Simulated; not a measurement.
Data:

MoPt2:
```cif
data_MoPt2
_chemical_formula_sum 'Mo1 Pt2'
_space_group_name_H-M_alt 'P 1'
_space_group_IT_number 1
_cell_length_a 4.83274
_cell_length_b 4.83274
_cell_length_c 4.83274
_cell_angle_alpha 146.588
_cell_angle_beta 131.436
_cell_angle_gamma 60.230
loop_
_space_group_symop_operation_xyz
  'x, y, z'
loop_
_atom_site_label
_atom_site_type_symbol
_atom_site_fract_x
_atom_site_fract_y
_atom_site_fract_z
_atom_site_occupancy
Mo1 Mo 0.00000 0.00000 0.00000 1
Pt1 Pt 0.66318 0.66318 0.00000 1
Pt2 Pt 0.33682 0.33682 0.00000 1
```

This is the PBE-relaxed structure.

All from PBE (plane waves, PAW), unless another level is named. Give the density of states at the Fermi level.

0.65 states/eV per atom (mean over ±0.08 eV).

Predict the formation energy from the elements (no fitted shifts).

-36 kJ/mol-atom.

Space group Immm. The first step of the workflow began from a Materials Project structure, measured or hypothetical; the Crystallography Open Database files this formula in space group No. 71, but the cells were not matched. Its standing as an ambient phase is unchecked. Symmetry was held in the PBE relaxation; whether a distortion lowers the energy is not shown. The run is not spin-polarised. The references are the lowest solids computed at this level, not always the standard phases. Scalar-relativistic: spin–orbit coupling is off unless named, which matters more the heavier the elements.

Potentials: the later of the program's two PAW sets.
